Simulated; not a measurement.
La₂O₃:
```cif
data_La2O3
_chemical_formula_sum 'La2 O3'
_space_group_name_H-M_alt 'P-3m1'
_space_group_IT_number 164
_space_group_name_Hall '-P 3 2"'
_cell_length_a 3.94039
_cell_length_b 3.94039
_cell_length_c 6.18820
_cell_angle_alpha 90.000
_cell_angle_beta 90.000
_cell_angle_gamma 120.000
loop_
_atom_site_label
_atom_site_type_symbol
_atom_site_symmetry_multiplicity
_atom_site_Wyckoff_symbol
_atom_site_fract_x
_atom_site_fract_y
_atom_site_fract_z
_atom_site_occupancy
La1 La 2 d 0.33333 0.66667 0.24739 1
O1 O 1 a 0.00000 0.00000 0.00000 1
O2 O 2 d 0.66667 0.33333 0.35470 1
```

Relaxed at zero pressure with PBE (plane waves, PAW).

Task: The volume is raised by 6 % and shape and atoms relax at that volume. What pressure results, and how do the axes share the change?

Result: -5.7 GPa; a 1.2 %, b 1.2 %, c 3.4 %; the energy rises by 19 meV/atom.

Task: The gap sampled on the k-mesh is 3.86 eV before. And after?

Result: 3.80 eV.

Task: Give the new structure.

Result: 
Space group P-3m1 (No. 164); a = 3.989 Å, b = 3.989 Å, c = 6.401 Å, α = 90.00°, β = 90.00°, γ = 120.00°

| atom | site | symmetry | x | y | z |
|---|---|---|---|---|---|
| La | 2d | 3m. | 0.3333 | 0.6667 | 0.2513 |
| O | 1a | -3m. | 0.0000 | 0.0000 | 0.0000 |
| O | 2d | 3m. | 0.6667 | 0.3333 | 0.3564 |

The phase is kept; no other phase was compared at this pressure.

Symmetry was held in the PBE relaxation. Spin–orbit coupling is left out wherever it is not named.

Potentials: the later of the program's two PAW sets.
